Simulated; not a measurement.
Here is the system:

CoSi$_{2}$:
```
CoSi2
1.0
    4.11912     0.00000     0.00000
   -2.05956     3.56726     0.00000
    0.00000     0.00000     2.47782
Co Si
1 2
Cartesian
  0.00000   0.00000   0.00000
  0.00000   2.37817   1.23891
  2.05956   1.18909   1.23891
```

This is the PBEsol-relaxed structure. Tensor components refer to the Cartesian frame of this cell.

Q: All from the unnamed program at the PBEsol level (PAW), unless another level is named. Give the highest zone-centre frequency.

A: 393 cm⁻¹.

Q: Predict the bulk modulus (Birch–Murnaghan fit).

A: 162 GPa.

Q: Next, the elastic constants (relaxed ions, GPa)?

A: C11 = 132, C12 = 246, C13 = 93.3, C33 = 334, C44 = -84.0.

Space group P6/mmm. A made-up cell: these elements were put on the sites of a structure type; neither database checked (COD, Materials Project) lists it. It is not the phase usual at ambient conditions (space group No. 225). The cell was relaxed with PBEsol under the symmetry of its start. At this level the phase is dynamically unstable (imaginary phonons). The workflow began spin-polarised and lost its moments. The cell computed holds one magnetic atom, so no antiferromagnetic order was within reach. As this level gives no gap, shear constants depend on the k-mesh and smearing (Fermi–Dirac, 0.1 eV here). As this level gives no gap, phonon frequencies hold no LO–TO term and depend on the k-mesh and smearing (Fermi–Dirac, 0.1 eV here).

Potentials: the earlier of the program's two PAW sets. The files were generated under PBE; for other functionals the program regenerates the frozen cores, and for LDA and PBEsol the local potential too.
